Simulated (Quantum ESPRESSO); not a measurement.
# Ge4GaSi2N: a curve over strain

Simulated, not a measurement. The program is pw.x of Quantum ESPRESSO 7.5 (plane-wave density functional theory). The cell is made up: 8 atoms on a zincblende/diamond lattice, with randomly drawn elements, strain and displacements, not relaxed. PseudoDojo standard norm-conserving files (v0.5 for PBE, v0.4.1 for LDA and PBEsol) set the functional; there is no spin polarisation, spin-orbit coupling or dispersion term, and the masses in the input are unused placeholders.

Seven runs add a strain to one cell (shear xy, as the tensor component); the atoms follow the cell and are not relaxed. Stress in the table is positive in tension.

Input of the run at -0.0025:

```
&control calculation='scf', pseudo_dir='./dojo.nc.sr.pbe.v0_5.standard.upf', outdir='./o', disk_io='low', tprnfor=.true., tstress=.true. /
&system ibrav=0, nat=8, ntyp=4, nbnd=51, ecutwfc=84.00895049, nosym=.true., tot_charge=0,
 occupations='smearing', smearing='fd', degauss=0.0073498644
/
&electrons conv_thr=7.350e-09, electron_maxstep=60, /
ATOMIC_SPECIES
Ga 1.0 Ga.upf
Ge 1.0 Ge.upf
N 1.0 N.upf
Si 1.0 Si.upf
CELL_PARAMETERS angstrom
5.754 -0.0144 0.0
-0.0144 5.754 0.0
0.0 0.0 5.754
ATOMIC_POSITIONS angstrom
Ge 0.0541 0.0537 -0.076
Ge -0.0708 2.8983 2.8159
Ga 2.7457 -0.0056 2.9972
Ge 2.8704 2.8777 0.0222
Ge 1.3982 1.3812 1.435
Si 1.3861 4.1747 4.3388
Si 4.1872 1.3409 4.3589
N 4.2949 4.4277 1.4502
K_POINTS automatic
6 6 6 1 1 1
```

```
added strain  free energy less that of the input shown (eV)  stress xx (GPa)  stress yy (GPa)  stress zz (GPa)  stress xy (GPa)  pressure (GPa)  iterations
     -0.0242                                         0.0833             6.62             7.02             6.26            -2.75           -6.63          11
     -0.0204                                         0.0616             6.66             7.06             6.31            -2.39           -6.68          11
     -0.0161                                         0.0403             6.69             7.10             6.36            -1.97           -6.72          11
     -0.0052                                         0.0047             6.72             7.14             6.44            -0.92           -6.77          11
     -0.0025                                         0.0000             6.72             7.13             6.45            -0.66           -6.77          11
     +0.0046                                        -0.0057             6.69             7.10             6.47             0.03           -6.76          11
     +0.0174                                         0.0122             6.55             6.97             6.45             1.29           -6.66          11
```

A cubic fit gives a slope of stress xy against the added strain of 97 GPa at zero added strain, with the atoms clamped. Across the table the free energy follows the integral of the stress to within 0.2 meV. A rerun of one of the cells at 1437 eV and a 8 x 8 x 8 mesh moved values by no more than 0.002 eV in energy, 0.02 GPa in stress and 0.011 eV/Å in force.